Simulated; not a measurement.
Screening note. Jullière's model turns the spin polarisations of two electrodes into a tunnel magnetoresistance; one measure of polarisation counts ballistic channels by spin.

The yardstick is hcp Co. All rows are ferromagnetic metals at this level. The counter-electrode is the reference.

Where the numbers come from: plane, G↑, G↓: PBEsol, ballistic channels at the Fermi level, averaged over 0.1 eV, imposed ferromagnetic order; ↑ is the majority spin.

Whether these are the forms stable at ambient conditions was not checked: MnNi3 (Cu3Au type); Fe3Ga (Cu3Au type). Magnetic states: hcp Co ferromagnetic, as set for this run; MnSi ferromagnetic, as set for this run; MnNi3 (Cu3Au type) ferromagnetic, as set for this run; FeNi3 ferromagnetic, as set for this run; fcc Ni ferromagnetic, as set for this run; Fe3Ga (Cu3Au type) ferromagnetic, as set for this run. Cells under pressure at the level used (negative: too large): hcp Co −6 GPa, MnNi3 (Cu3Au type) −6 GPa, FeNi3 −4 GPa, fcc Ni −2 GPa, Fe3Ga (Cu3Au type) −6 GPa. Spin–orbit coupling is left out unless named.

| crystal | plane | G↑/A (10¹⁵ S/m²) | G↓/A (10¹⁵ S/m²) |
|---|---|---|---|
| hcp Co, reference | (100) | 0.46 | 0.62 |
| MnSi (P2₁3) | (001) | 0.09 | 0.33 |
| MnNi3 (Cu3Au type) | (001) | 0.57 | 0.39 |
| FeNi3 (Cu3Au type) | (001) | 0.51 | 0.42 |
| fcc Ni | (111) | 0.47 | 1.33 |
| Fe3Ga (Cu3Au type) | (001) | 0.17 | 0.23 |

Working rules: total = G↑ + G↓; P = (G↑ − G↓)/total; TMR = 2PP_ref/(1 − PP_ref); size |P|.

From the table, find total conductance, polarisation, Jullière TMR and size of the polarisation for FeNi3.


1. total conductance: 0.51 + 0.42 = 0.930 × 10¹⁵ S/m²
2. P = (0.51 − 0.42)/0.930 = 0.097
3. Jullière TMR: 200 × (0.097) × (−0.148)/(1 − (0.097) × (−0.148)) = −3 %
4. size of the polarisation: |0.097| = 0.10

Put the candidates in order of size of the polarisation, highest first.

The same steps for every row:

```csv
crystal,total G/A (10¹⁵ S/m²),polarisation,Jullière TMR (%),size of P
"hcp Co, reference",1.080,−0.148,4,0.15
MnSi (P2₁3),0.420,−0.571,18,0.57
MnNi3 (Cu3Au type),0.960,0.188,−5,0.19
FeNi3 (Cu3Au type),0.930,0.097,−3,0.10
fcc Ni,1.800,−0.478,15,0.48
Fe3Ga (Cu3Au type),0.400,−0.150,5,0.15
```

Ranking by size of the polarisation, highest first: MnSi (0.57 ± 0.048), fcc Ni (0.48 ± 0.032), MnNi3 (Cu3Au type) (0.19 ± 0.040) ≈ hcp Co (0.15 ± 0.040) ≈ Fe3Ga (Cu3Au type) (0.15 ± 0.052) ≈ FeNi3 (0.10 ± 0.041). The ± follows from allowances picked for this note (G↑ 5 % and 0.01 10¹⁵ S/m², G↓ 5 % and 0.01 10¹⁵ S/m², 0.015 on the figure itself), carried to first order and added in quadrature; ≈ joins neighbours closer than their two ± added in quadrature. On this figure 2 of 5 candidates do clearly better than the reference.

Drawn were familiar ferromagnets and crystals whose ferromagnetic order came lowest or stable in another run. Tunnelling weights states by their decay in the barrier, so a crystalline barrier can reverse or far exceed this estimate. A negative TMR means opposite signs of P. Cells are taken as filed or relaxed beforehand. The rows are a sample and no shortlist: familiar crystals first, some related and some not, whatever their agreement with measurement; tables with many equal figures were not kept. Limits of the draw: familiar magnets or over 0.8 μB an atom, both spins conducting. As a rule kept out of such tables: 4f compounds, open-shell compounds run without a Hubbard term, cells found unstable in the tests at hand, cells close to a higher symmetry, and runs set to a pressure or over 12 % in volume from the crystal's fullest run.
